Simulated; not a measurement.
## Data sheet: SnRu$_{3}$C (DFT)

SnRu₃C (anti-perovskite, Pm-3m), a = b = c = 4.091 Å, α = β = γ = 90.00°.

Space group Pm-3m (No. 221), anti-perovskite; conventional cell a = 4.091 Å, b = 4.091 Å, c = 4.091 Å, α = 90.00°, β = 90.00°, γ = 90.00°.

Method: PBE in a plane-wave PAW code. Geometry: relaxed at this level of theory. Other levels are named where they apply.

**Cell and energy**

```json
{
  "volume_per_atom": "13.69 Å³",
  "density": "10.53 g/cm³",
  "Formation energy from the elements (no fitted shifts)": "5.8 kJ/mol of atoms"
}
```

**Electronic structure**

```json
{
 "electronic_character": "metallic (no gap)",
 "Density of states at the Fermi level": "0.29 states/eV per atom (mean over ±0.08 eV)",
 "Gap with spin–orbit coupling": "none (metallic)"
}
```

**Mechanics**

```json
{
 "Bulk modulus (Birch–Murnaghan fit)": "246 GPa",
 "Pressure derivative B′": "4.8"
}
```

The start of the workflow was typed in or built on a structure type; neither database checked (COD, Materials Project) lists it. Its standing as an ambient phase is unchecked. Symmetry was held in the PBE relaxation; its stability against distortions is not shown here. No spin polarisation was allowed. The references are the lowest solids computed at this level, not always the standard phases. Scalar-relativistic: spin–orbit coupling is off unless named, which matters more the heavier the elements.

Potentials: the earlier of the program's two PAW sets.
